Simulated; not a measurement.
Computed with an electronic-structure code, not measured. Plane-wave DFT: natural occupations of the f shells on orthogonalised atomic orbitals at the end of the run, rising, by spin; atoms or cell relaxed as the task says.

```
cell
1.0
     5.5909    0.0000   -4.4226
    -2.7955   -4.8419   -4.4226
    -2.7955    4.8419   -4.4226
Ag Al Eu
6 9 3
Direct
  0.6667 0.3333 0.0000
  0.3333 0.0000 0.6667
  0.0000 0.6667 0.3333
  0.0000 0.3333 0.6667
  0.6667 0.0000 0.3333
  0.3333 0.6667 0.0000
  0.8333 0.3333 0.3333
  0.5000 0.0000 0.0000
  0.1667 0.6667 0.6667
  0.3333 0.3333 0.8333
  0.0000 0.0000 0.5000
  0.6667 0.6667 0.1667
  0.6667 0.1667 0.6667
  0.3333 0.8333 0.3333
  0.0000 0.5000 0.0000
  0.6667 0.6667 0.6667
  0.3333 0.3333 0.3333
  0.0000 0.0000 0.0000
```

Starting moments (μB): Eu number 1 7.41, Eu number 2 7.41, Eu number 3 7.41; others 0.

cell charge: 0 e
spin: collinear
scf start: atoms
lower state search: off
functional: PBE
wave cutoff: 420 eV
k mesh: 3, 3, 3
k shift: 0, 0, 0 mesh steps
gaussian smearing: 0.05 eV
task: single point

Problem. How are the f shells occupied at the end?

Solution. 

```json
{"shell atom": "16", "shell element": "Eu", "shell spin": "up", "shell occupation 1 (e)": "0.95", "shell occupation 2 (e)": "0.95", "shell occupation 3 (e)": "0.97", "shell occupation 4 (e)": "0.97", "shell occupation 5 (e)": "0.97", "shell occupation 6 (e)": "0.98", "shell occupation 7 (e)": "0.99"}
{"shell atom": "16", "shell element": "Eu", "shell spin": "down", "shell occupation 1 (e)": "0", "shell occupation 2 (e)": "0", "shell occupation 3 (e)": "0", "shell occupation 4 (e)": "0", "shell occupation 5 (e)": "0", "shell occupation 6 (e)": "0", "shell occupation 7 (e)": "0"}
{"shell atom": "17", "shell element": "Eu", "shell spin": "up", "shell occupation 1 (e)": "0.95", "shell occupation 2 (e)": "0.95", "shell occupation 3 (e)": "0.97", "shell occupation 4 (e)": "0.97", "shell occupation 5 (e)": "0.97", "shell occupation 6 (e)": "0.98", "shell occupation 7 (e)": "0.99"}
{"shell atom": "17", "shell element": "Eu", "shell spin": "down", "shell occupation 1 (e)": "0", "shell occupation 2 (e)": "0", "shell occupation 3 (e)": "0", "shell occupation 4 (e)": "0", "shell occupation 5 (e)": "0", "shell occupation 6 (e)": "0", "shell occupation 7 (e)": "0"}
{"shell atom": "18", "shell element": "Eu", "shell spin": "up", "shell occupation 1 (e)": "0.95", "shell occupation 2 (e)": "0.95", "shell occupation 3 (e)": "0.97", "shell occupation 4 (e)": "0.97", "shell occupation 5 (e)": "0.97", "shell occupation 6 (e)": "0.98", "shell occupation 7 (e)": "0.99"}
{"shell atom": "18", "shell element": "Eu", "shell spin": "down", "shell occupation 1 (e)": "0", "shell occupation 2 (e)": "0", "shell occupation 3 (e)": "0", "shell occupation 4 (e)": "0", "shell occupation 5 (e)": "0", "shell occupation 6 (e)": "0", "shell occupation 7 (e)": "0"}
```

Caveats: 4f shell without a U, which puts 4f levels too near the Fermi level; occupations loosely converged; open f or d shells may hold a state above the lowest.

Wall times: PBE single point (18 atoms), 8.9 s; PBE cell relaxation (6 atoms), 12 s. They ran on 8 threads of Intel Xeon 6975P-C (Granite Rapids). Launch command: `dft run input.yaml --threads 8 --pin off --max-ram 14336MiB --backend cpu --events-out ev --progress --plain --runs-dir out`. Each time covers all that its run computed. The hosts were shared with other jobs. The program was a development build.
